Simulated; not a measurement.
Bi2EuSe3:
```xyz
6
Lattice="4.6053 0.0000 0.0000 -2.3026 3.9883 0.0000 0.0000 0.0000 9.2397" Properties=species:S:1:pos:R:3 pbc="T T T"
Se     0.0000     2.6589     6.2129
Bi     2.3026     1.3294     7.8225
Se     0.0000     0.0000     0.0000
Bi     0.0000     2.6589     1.4172
Se     2.3026     1.3294     3.0268
Eu     0.0000     0.0000     4.6198
```
Starting moments (μB, in the order of the atoms Se Bi Se Bi Se Eu): 0.0 0.0 0.0 0.0 0.0 7.0.

Relaxed with r²SCAN+D4. Special points in fractions of this cell's reciprocal vectors: Γ (0.000, 0.000, 0.000); M (0.500, 0.000, 0.000); K (0.333, 0.333, 0.000); A (0.000, 0.000, 0.500); L (0.500, 0.000, 0.500); H (0.333, 0.333, 0.500).

Question: List the band energies nearest the Fermi level at these points for plane-wave PAW r²SCAN+D4.

Answer: In eV from the Fermi level; about four levels below and three above (degenerate sets whole), none deeper than 8.9 eV; points with the same levels are listed once.

| k | below | above |
|---|---|---|
| Γ ↑ | -0.37 -0.26 -0.26 -0.20 | 0.53 1.79 1.79 |
| M ↑ | -0.40 -0.40 -0.40 -0.37 -0.31 -0.30 | 0.56 1.14 1.65 |
| K ↑ | -0.40 -0.40 -0.37 -0.36 | 0.43 0.97 0.97 |
| A ↑ | -0.37 -0.17 -0.08 -0.08 | 0.03 1.07 1.07 |
| L ↑ | -0.37 -0.36 -0.35 -0.19 | 0.86 1.13 1.92 |
| H ↑ | -0.40 -0.40 -0.40 -0.40 -0.37 | 1.13 1.17 1.17 |
| Γ ↓ | -2.25 -1.83 -0.91 -0.91 | 0.59 1.81 1.81 |
| M ↓ | -2.87 -2.77 -2.06 -0.32 | 0.69 1.59 1.81 |
| K ↓ | -3.43 -3.43 -2.55 -2.55 -2.43 | 0.49 1.02 1.02 |
| A ↓ | -2.45 -1.38 -0.56 -0.56 | 0.15 1.29 1.29 |
| L ↓ | -3.07 -2.98 -2.26 -0.31 | 0.82 1.42 1.90 |
| H ↓ | -3.87 -3.87 -3.03 -2.28 -2.28 | 1.07 1.21 1.21 |

Space group P-3m1. A made-up cell: Eu was put between the layers of Bi2Se3, stacked with one layer a period; neither database checked (COD, Materials Project) lists it. Its standing as an ambient phase is unchecked. The cell was relaxed with r²SCAN+D4 under the symmetry of its start; whether a distortion lowers the energy is not shown. The final state is ferromagnetic, the only order run, not a proven ground state. The cell computed holds one magnetic atom, so no antiferromagnetic order was within reach. The 4f shell is in the valence, and the state reached may lie above the lowest one. Other orbital occupations within this spin state were not tried. No Hubbard U is applied. The compound may be a true metal, but semilocal functionals without U, or a wrong spin order, can also close a gap. Spin–orbit coupling is left out wherever it is not named.

Potentials: the later of the program's two PAW sets.
